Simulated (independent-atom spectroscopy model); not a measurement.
# LiNbO₂: photoelectron survey

Material: LiNbO₂, density 5.666 g/cm³ (from a cell in the Crystallography Open Database). Simulated without chemical shifts from Dirac-Slater cross sections, dipole angular factors and TPP-2M paths; analyser transmission is flat. The TPP-2M gap parameter is set to 0, which shortens the paths if the solid is an insulator. Listed are full shells bound by more than 14 eV, with kinetic energy above 150 eV and area above 1 % of the strongest (a doublet is listed only if both partners pass the cuts on binding and kinetic energy, and then whole if its stronger partner passes 1 %); Auger lines and the 2s levels of N, O and F are left out, and shallow levels are bands in real solids.

Conditions: photon energy 1486.7 eV, 45° between source and analyser.

Peaks as binding energy (eV) (assignment, relative intensity): 30.8 (Nb 4p3/2, 16.3), 32.6 (Nb 4p1/2, 8.5), 54.7 (Li 1s, 1.1), 56.4 (Nb 4s, 8.0), 202.3 (Nb 3d5/2, 100.0), 205.0 (Nb 3d3/2, 68.6), 360.6 (Nb 3p3/2, 98.3), 376.1 (Nb 3p1/2, 49.9), 466.6 (Nb 3s, 35.0), 532.0 (O 1s, 85.5).

**Question.** How do the shares of the listed intensity compare with the atomic fractions?

**Answer.** Nb: 81.6 % of the intensity, 25.0 % of the atoms; O: 18.1 % of the intensity, 50.0 % of the atoms; Li: 0.2 % of the intensity, 25.0 % of the atoms. Subshell cross sections and mean free paths differ from peak to peak.
